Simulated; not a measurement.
A: Ca(CdAs)₂ (space group P-3m1), a = 4.408 Å, b = 4.408 Å, c = 7.197 Å, α = 90.00°, β = 90.00°, γ = 120.00°
B: VSi$_{2}$ (CrSi2 type, space group P6_222), a = b = 4.531 Å, c = 6.325 Å, α = β = 90.00°, γ = 120.00°
C: SiO2 (space group P6_3/mmc), a = b = 5.2346 Å, c = 8.5403 Å, α = β = 90.00°, γ = 120.00°
D: CoPdO2 (delafossite type, space group R-3m), a = 2.826 Å, b = 2.826 Å, c = 17.754 Å, α = 90.00°, β = 90.00°, γ = 120.00°
E: Mo2N (anti-anatase), a = 4.2552 Å, b = 4.2552 Å, c = 7.9247 Å, α = 90.00°, β = 90.00°, γ = 90.00°

Scan: energy against volume (even scaling of the relaxed cell, symmetry kept). One method and one kind of scan serve all of them; meshes and ranges differ. All were relaxed with their symmetry unable to fall. CoPdO2 is run without spin polarisation and with no Hubbard U. CoPdO2 was placed on the delafossite prototype, which is the structure of the known metal PdCoO2. Mo2N is run without spin polarisation. Relaxed VSi2 ends with no sizeable moment though spin was allowed. The SiO2 is ideal high tridymite, whose symmetry holds the Si–O–Si links straight, so the tetrahedra can't tilt under pressure and the framework comes out much stiffer than one free to tilt. It is one of several known forms of SiO2, and not the stable one at ambient conditions, which is low quartz.

Task: Rank these by bulk modulus at fixed cell shape (fitted) (lowest first), as r2SCAN (plane waves to 500 eV, PAW, scalar-relativistic) gives it.

Result: A (55.9 GPa), C (157 GPa), B (188 GPa), D (235 GPa), E (315 GPa)

(A scan under strain: stresses follow from slopes of the energy per volume, elastic moduli from its curvatures.)
